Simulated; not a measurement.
## Does relaxation matter for the field gradients of SiC with Nb replacing Si?

Start: a supercell of SiC (zinc blende type, F-43m) built from an entry of the Crystallography Open Database (COD), with all atoms left at the host's positions.

```cif
data_NbSi26C27
_symmetry_space_group_name_H-M 'F-43m'
_symmetry_Int_Tables_number 216
_cell_length_a 13.0740
_cell_length_b 13.0740
_cell_length_c 13.0740
_cell_angle_alpha 90.000
_cell_angle_beta 90.000
_cell_angle_gamma 90.000
loop_
_atom_site_label
_atom_site_type_symbol
_atom_site_symmetry_multiplicity
_atom_site_Wyckoff_symbol
_atom_site_fract_x
_atom_site_fract_y
_atom_site_fract_z
Nb Nb 4 a 0.0000 0.0000 0.0000
Si2 Si 48 h 0.1667 0.0000 0.1667
Si5 Si 16 e 0.3333 0.8333 0.1667
Si9 Si 16 e 0.6667 0.6667 0.3333
Si15 Si 24 f 0.5000 0.6667 0.5000
C28 C 16 e 0.0833 0.9167 0.0833
C29 C 24 g 0.2500 0.9167 0.2500
C33 C 48 h 0.5833 0.7500 0.4167
C41 C 16 e 0.4167 0.5833 0.4167
C54 C 4 c 0.7500 0.2500 0.7500
```

One atom of each set is listed; the run and its k-mesh use a cell of 54 atoms with edges of 9.24, 9.24, 9.24 Å.

Level of theory: DFT, PBE, plane waves and PAW, scalar-relativistic, 420 eV cutoff, Γ-centred 3×3×3 k-points, Fermi–Dirac smearing 0.01 eV, cell charge +1.

The largest force at the start is 4.3 eV/Å. Relaxing the ions at fixed cell moves them by 0.128 Å at most (atom 28, C) and 0.039 Å rms.

```tsv
site	moved (Å)	first shell before	first shell after	V_zz before (10²¹ V/m²)	η before
Nb	0.000	4 C at 1.89 Å	4 C at 2.01 Å	0.00	–
Si2	0.037	4 C at 1.89 Å	4 C at 1.87–1.88 Å	1.47	0.00
Si5	0.004	4 C at 1.89 Å	4 C at 1.88–1.89 Å	-0.16	0.00
Si9	0.002	4 C at 1.89 Å	4 C at 1.89 Å	-0.18	0.00
Si15	0.005	4 C at 1.89 Å	4 C at 1.88–1.89 Å	-0.14	0.48
C28	0.128	1 Nb at 1.89 Å, 3 Si at 1.89 Å	3 Si at 1.88 Å, 1 Nb at 2.01 Å	-1.41	0.00
C29	0.004	4 Si at 1.89 Å	4 Si at 1.87–1.89 Å	0.38	0.28
C33	0.002	4 Si at 1.89 Å	4 Si at 1.88–1.89 Å	-0.16	0.00
```

Problem. What are V_zz and η after the relaxation?

Solution. 

```json
{"site": "Nb", "V_zz after": "0.00", "η after": "–", "change of V_zz": "0.00"}
{"site": "Si2", "V_zz after": "1.51", "η after": "0.43", "change of V_zz": "+0.04"}
{"site": "Si5", "V_zz after": "-0.22", "η after": "0.00", "change of V_zz": "-0.06"}
{"site": "Si9", "V_zz after": "-0.16", "η after": "0.00", "change of V_zz": "+0.02"}
{"site": "Si15", "V_zz after": "-0.21", "η after": "0.58", "change of V_zz": "-0.07"}
{"site": "C28", "V_zz after": "-1.18", "η after": "0.00", "change of V_zz": "+0.23"}
{"site": "C29", "V_zz after": "0.100", "η after": "0.20", "change of V_zz": "–"}
{"site": "C33", "V_zz after": "0.083", "η after": "0.91", "change of V_zz": "–"}
```

The largest change of V_zz along a kept axis is on C28, from -1.41 to -1.18. The whole tensor moves most on C29, by 0.42 along its most changed direction. In per cent, |V_zz| changes by +3 on Si, -16 on C (all sites that start above 0.5). Where |V_zz| stays above 0.1 and the axes keep their order, η moves most on Si2, from 0.00 to 0.43. On C29, C33 the largest principal value lies along another axis in the second run, so the two V_zz can't be compared directly. Other sites with |V_zz| of 0.02 or less aren't listed.

The defect repeats with the cell of 54 atoms, so it feels its images: sites between two images don't show the values beside a lone defect, and zeros or small values of η there can come from the images' arrangement. A uniform background compensates the cell's charge. Without spin–orbit coupling (the program notes it for Nb) the gradients can shift by some per cent, and by up to a factor of two, as the program warns.
Before: The cell keeps the host's lattice, where the PBE pressure is 9 GPa (in a charged cell this depends on the convention for the mean potential). The neighbours have not yet relaxed around the defect (largest force 4.3 eV/Å), so the values at and beside it are those of a strained start, not of the defect in a real crystal.
After: The relaxation keeps the site symmetry -43m of the start, so the impurity can't leave its site; a start off the site could end lower. The cell keeps the host's lattice, where the PBE pressure is 8 GPa (in a charged cell this depends on the convention for the mean potential).

Of two timed runs behind this (inputs of 54 atoms), the shorter needed 60 s of wall time and the longer 2.4 min, on one thread of Arm Neoverse V2. Launch command: `dft run input.yaml --threads 1 --pin off --max-ram 3072MiB --backend cpu --events-out ev --progress --plain --runs-dir out`. The machines were shared, so the times are rough. The program was a development build.
